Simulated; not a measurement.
A starting guess for HfO$_{2}$:

```
CELL_PARAMETERS angstrom
      0.00000     2.52836     2.52836
      2.52836     0.00000     2.52836
      2.52836     2.52836     0.00000
ATOMIC_POSITIONS crystal
  Hf 0.00000 0.00000 0.00000
  O  0.25000 0.25000 0.25000
  O  0.75000 0.75000 0.75000
```

Task: What pressure does plane-wave PAW PBEsol find here?

Result: -2.0 GPa.

Task: Cell and atoms are relaxed under the start's symmetry. What changes?

Result: The volume shrinks by 0.8 % and the energy changes by 0 meV/atom; space group Fm-3m. Structure at the end of this first relaxation, on an 8×8×8 k-mesh:
```
CELL_PARAMETERS angstrom
      0.00000     2.52190     2.52190
      2.52190     0.00000     2.52190
      2.52190     2.52190     0.00000
ATOMIC_POSITIONS crystal
  Hf 0.00000 0.00000 0.00000
  O  0.25000 0.25000 0.25000
  O  0.75000 0.75000 0.75000
```

This is a known high-temperature phase of the composition, computed here at zero pressure and temperature. The PBEsol relaxation kept the symmetry of its start; its stability against distortions is not shown here. The run is not spin-polarised. Scalar-relativistic: spin–orbit coupling is off unless named, which matters more the heavier the elements.

Potentials: the later of the program's two PAW sets.
